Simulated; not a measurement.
¹¹⁹Sn Mössbauer parameters in Sr2MgZn2Sn2P4O16

Cell: a Materials Project structure (computed, not necessarily an observed phase), atoms as given.

```cif
data_structure
_symmetry_space_group_name_H-M 'P 1'
_symmetry_Int_Tables_number 1
_cell_length_a 5.7573
_cell_length_b 8.2164
_cell_length_c 9.3793
_cell_angle_alpha 69.548
_cell_angle_beta 78.920
_cell_angle_gamma 86.254
_cell_volume 407.97
loop_
_atom_site_label
_atom_site_type_symbol
_atom_site_fract_x
_atom_site_fract_y
_atom_site_fract_z
_atom_site_occupancy
Sr1 Sr 0.83118 0.22461 0.05153 1
Sr2 Sr 0.16813 0.79892 0.99427 1
Mg3 Mg 0.79435 0.62815 0.84114 1
Zn4 Zn 0.15546 0.57479 0.42849 1
Zn5 Zn 0.97438 0.31372 0.43782 1
Sn6 Sn 0.40726 0.18370 0.55626 1
Sn7 Sn 0.57890 0.82168 0.45290 1
P8 P 0.63562 0.57062 0.22562 1
P9 P 0.34530 0.44407 0.76257 1
P10 P 0.22497 0.03004 0.26043 1
P11 P 0.78817 0.97270 0.77429 1
O12 O 0.09972 0.47759 0.85005 1
O13 O 0.37589 0.61075 0.20705 1
O14 O 0.34678 0.25676 0.75854 1
O15 O 0.99512 0.84715 0.74833 1
O16 O 0.54953 0.46949 0.83940 1
O17 O 0.76900 0.12644 0.61954 1
O18 O 0.21615 0.84224 0.39134 1
O19 O 0.83148 0.03707 0.90116 1
O20 O 0.74134 0.71566 0.26707 1
O21 O 0.17001 0.01678 0.11150 1
O22 O 0.79176 0.55888 0.07479 1
O23 O 0.64924 0.39083 0.35975 1
O24 O 0.38295 0.57037 0.58901 1
O25 O 0.48216 0.08918 0.24562 1
O26 O 0.03693 0.15527 0.30667 1
O27 O 0.56299 0.85584 0.81985 1
```

Sites (sets of like atoms) are named by element and the number of their first atom in this list.

Method: Kohn–Sham DFT, PBE, plane waves and PAW, scalar-relativistic, 420 eV cutoff, Γ-centred 6×5×4 k-points, Fermi–Dirac smearing 0.05 eV.

Isomer shifts (against SnO₂) follow from the electron density at the nucleus, δ = α(ρ − ρ₀), with α = 0.099 mm s⁻¹ a₀³ and ρ₀ = 183191.44 a₀⁻³ from a line fitted to 8 measured compounds at this level of theory (rms miss 0.12 mm/s). ΔE_Q = ½eQV_zz(1 + η²/3)^½ with Q = -0.132 b for the 23.9 keV state.

(1) What would the ¹¹⁹Sn spectrum's parameters be?

Answers

(1) 

```csv
site,atoms,first shell,ρ − ρ₀ (a₀⁻³),δ (mm/s),ΔE_Q (mm/s),η
Sn6,6,3 O at 2.14–2.32 Å; also 3 O at 3.17–3.29 Å,33.7,3.33,-1.49,0.93
Sn7,7,4 O at 2.24–2.49 Å,34.5,3.40,1.34,0.08
```

The shifts of Sn6, Sn7 are typical of Sn(II), and the large splitting points to a stereochemically active lone pair.

Without spin–orbit coupling (the program notes it for Sn) the gradients can shift by some per cent, and by up to a factor of two, as the program warns. Shifts outside the range of the fitted compounds (-0.5 to 3.2 mm/s for Sn) are extrapolations.

The run took 7.9 min of wall time (16 min of CPU time) and 2.4 GiB at its peak, on 2 threads of Intel Xeon Processor @ 2.50GHz (Skylake/Cascade Lake) (x86_64; 62 cores open to the job, memory cap 5.0 GiB, no GPU), a shared host with a load of 0.9 a core.
